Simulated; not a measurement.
HgF:
```
CELL_PARAMETERS angstrom
     -1.94710     1.94710     5.44798
      1.94710    -1.94710     5.44798
      1.94710     1.94710    -5.44798
ATOMIC_POSITIONS crystal
  Hg 0.88262 0.88262 0.00000
  Hg 0.11738 0.11738 0.00000
  F  0.68672 0.68672 0.00000
  F  0.31328 0.31328 0.00000
```

Relaxed with PBE. Special points in fractions of this cell's reciprocal vectors: Γ (0.000, 0.000, 0.000); X (0.000, 0.000, 0.500); P (0.250, 0.250, 0.250); N (0.000, 0.500, 0.000); M (0.500, 0.500, -0.500); S (0.282, 0.718, -0.282); S0 (-0.282, 0.282, 0.282); R (-0.064, 0.064, 0.500); G (0.500, 0.500, -0.064).

Question: List the band energies nearest the valence-band maximum at these points for plane-wave PAW PBE.

Answer: In eV from the valence-band maximum; about four levels below and three above (degenerate sets whole), none deeper than 8.9 eV; points with the same levels are listed once.

```
k                    below                above
-  -----------------------  -------------------
Γ  -1.61 -1.61 -1.50 -1.50  4.21 6.72 9.22 9.22
X  -1.67 -1.62 -1.60 -0.08       4.55 5.40 5.65
P  -1.69 -1.61 -1.61 -0.07       4.50 5.53 5.53
N  -1.35 -1.26 -1.02 -0.03       3.67 4.97 6.68
M  -1.84 -1.48 -1.48 -0.57  2.10 9.04 9.40 9.40
S  -1.43 -1.23 -0.78 -0.13       3.82 4.38 7.60
R  -1.58 -1.50 -1.48 -0.04       4.44 5.39 5.72
```

Space group I4/mmm. The workflow started from a Materials Project entry (that database holds measured and hypothetical structures alike); the Crystallography Open Database files this formula in space group No. 139, but the cells were not matched. Its standing as an ambient phase is unchecked. The cell was relaxed with PBE under the symmetry of its start; whether a distortion lowers the energy is not shown. A crystal of weakly bound molecules computed without a dispersion correction: the cell and the soft elastic constants depend strongly on that. Spin–orbit coupling is left out wherever it is not named.

Potentials: the later of the program's two PAW sets.
